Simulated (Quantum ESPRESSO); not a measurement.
CO2, space group R-3c (No. 167):

```yaml
crystal:
  lattice:
    - [4.89175, 2.82425, 4.05183]
    - [-4.89175, 2.82425, 4.05183]
    - [0.00000, -5.64851, 4.05183]
  atoms:
    - { symbol: C, position: [0.00000, 0.00000, 0.00000] }
    - { symbol: C, position: [0.50000, 0.50000, 0.50000] }
    - { symbol: C, position: [0.49789, 0.75000, 0.00212] }
    - { symbol: C, position: [0.50212, 0.25000, 0.99788] }
    - { symbol: C, position: [0.00212, 0.49788, 0.75000] }
    - { symbol: C, position: [0.99788, 0.50212, 0.25000] }
    - { symbol: C, position: [0.75000, 0.00212, 0.49788] }
    - { symbol: C, position: [0.25000, 0.99789, 0.50211] }
    - { symbol: O, position: [0.90401, 0.90401, 0.90401] }
    - { symbol: O, position: [0.09599, 0.09599, 0.09599] }
    - { symbol: O, position: [0.59599, 0.59599, 0.59599] }
    - { symbol: O, position: [0.40401, 0.40401, 0.40401] }
    - { symbol: O, position: [0.59856, 0.66030, 0.10288] }
    - { symbol: O, position: [0.40144, 0.33970, 0.89712] }
    - { symbol: O, position: [0.10288, 0.59856, 0.66030] }
    - { symbol: O, position: [0.89712, 0.40144, 0.33970] }
    - { symbol: O, position: [0.66030, 0.10288, 0.59856] }
    - { symbol: O, position: [0.33970, 0.89712, 0.40144] }
    - { symbol: O, position: [0.39712, 0.83970, 0.90144] }
    - { symbol: O, position: [0.60288, 0.16030, 0.09856] }
    - { symbol: O, position: [0.83970, 0.90144, 0.39712] }
    - { symbol: O, position: [0.16030, 0.09856, 0.60288] }
    - { symbol: O, position: [0.90144, 0.39712, 0.83970] }
    - { symbol: O, position: [0.09856, 0.60288, 0.16030] }
```
Geometry: a computed entry of the Materials Project; it was not checked against measured cells. It is CO2 in R-3c; whether this form has been observed was not checked. Stability against distortions was not tested. Forces on the atoms reach 0.13 eV/Å at this level.

```
site  Wyckoff letter  site symmetry
----  --------------  -------------
C1                 b             -3
C2                 e              2
O1                 c              3
O2                 f              1
```

Cores are frozen. Against all-electron runs on small test molecules, this scheme's |Vzz| missed by +9 % on C, −2 to +6 % on O.

Where does symmetry force the field gradient to vanish or to be axial, and what does the PAW reconstruction of the field gradient on a scalar-relativistic PBE ground state (a modified build of Quantum ESPRESSO, JTH datasets) give?


```json
[
 {"site": "C1", "by symmetry": "axial, η = 0 (an axis of order 3 or more)", "Vzz (a.u.)": "-0.514", "η_Q": "0.00"},
 {"site": "C2", "by symmetry": "η is free", "Vzz (a.u.)": "-0.515", "η_Q": "0.00"},
 {"site": "O1", "by symmetry": "axial, η = 0 (an axis of order 3 or more)", "Vzz (a.u.)": "0.727", "η_Q": "0.00"},
 {"site": "O2", "by symmetry": "η is free", "Vzz (a.u.)": "0.719", "η_Q": "0.02"}
]
```
